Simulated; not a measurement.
LiTiVO₅ — 49Ti NMR of the central transition

Cell: a Materials Project structure (computed, not necessarily an observed phase), taken as it stands.

Space group Cmme (No. 67); a = 9.2876, b = 9.5618, c = 4.6007 Å.

| site | Wyckoff | site symmetry | x | y | z |
| --- | --- | --- | --- | --- | --- |
| Li | 4e | .2/m. | 0.2500 | 0.7500 | 0.0000 |
| Ti | 4b | 222 | 0.2500 | 0.0000 | 0.5000 |
| V | 4g | mm2 | 0.5000 | 0.7500 | 0.6219 |
| O7 | 16o | 1 | 0.1413 | 0.8837 | 0.2720 |
| O8 | 4g | mm2 | 0.5000 | 0.7500 | 0.2648 |

One atom of each set is listed; the run and its k-mesh use a cell of 16 atoms with edges of 6.66, 6.66, 4.60 Å.

All values are calculated (DFT, r2SCAN, plane waves and PAW (field gradients read without the response of the frozen cores, which leaves them typically 4 to 6 % off), scalar-relativistic, 500 eV cutoff, Γ-centred 3×3×5 k-points, Fermi–Dirac smearing 0.02 eV), not measured.

49Ti has I = 7/2 and Q = 247.0 mb (Pyykkö 2018); at 21.1 T its Larmor frequency is ν₀ = 50.7 MHz. Only the quadrupole interaction is simulated: positions count from each site's isotropic chemical shift, and shift anisotropy, dipolar and J coupling are left out.

Simulated pattern of one Ti site (static powder, Gaussian broadening 4 kHz):

| offset (kHz) | height |
| --- | --- |
| -103.1 | 0 |
| -98.9 | 0 |
| -94.8 | 15 |
| -90.6 | 47 |
| -86.5 | 53 |
| -82.3 | 55 |
| -78.2 | 59 |
| -74.0 | 63 |
| -69.8 | 69 |
| -65.7 | 78 |
| -61.5 | 98 |
| -57.4 | 100 |
| -53.2 | 79 |
| -49.0 | 69 |
| -44.9 | 64 |
| -40.7 | 60 |
| -36.6 | 57 |
| -32.4 | 55 |
| -28.2 | 54 |
| -24.1 | 53 |
| -19.9 | 52 |
| -15.8 | 51 |
| -11.6 | 51 |
| -7.4 | 51 |
| -3.3 | 51 |
| 0.9 | 46 |
| 5.0 | 40 |
| 9.2 | 42 |
| 13.4 | 44 |
| 17.5 | 47 |
| 21.7 | 51 |
| 25.8 | 57 |
| 30.0 | 68 |
| 34.2 | 94 |
| 38.3 | 96 |
| 42.5 | 64 |
| 46.6 | 49 |
| 50.8 | 15 |
| 55.0 | 0 |
| 59.1 | 0 |

(1) Which |C_Q| and η does the pattern imply?

Answers

(1) The pattern spans 143 kHz before broadening and its centre of gravity is at -23.3 kHz, which fixes P_Q; the places of the horns and steps fix η. That gives P_Q = 21.5 MHz, |C_Q| = 21.4 MHz and η = 0.23. The sign of C_Q can't be read from the pattern.

At this cell the r2SCAN pressure is -7 GPa, so with r2SCAN the cell would shrink if it were relaxed. The entry's cell may itself be off. The largest force is 1.7 eV/Å, so the atoms aren't at the calculated equilibrium and relaxing them would move these values.

The run behind this (16 atoms in its input) took 24 s (wall time) on one thread of Intel Xeon Platinum 8488C (Sapphire Rapids), with a peak memory of 0.99 GiB. The command was `dft run input.yaml --threads 1 --pin off --max-ram 3072MiB --backend cpu --events-out ev --progress --plain --runs-dir out`. The host was shared, so the time is rough. The program was a development build.
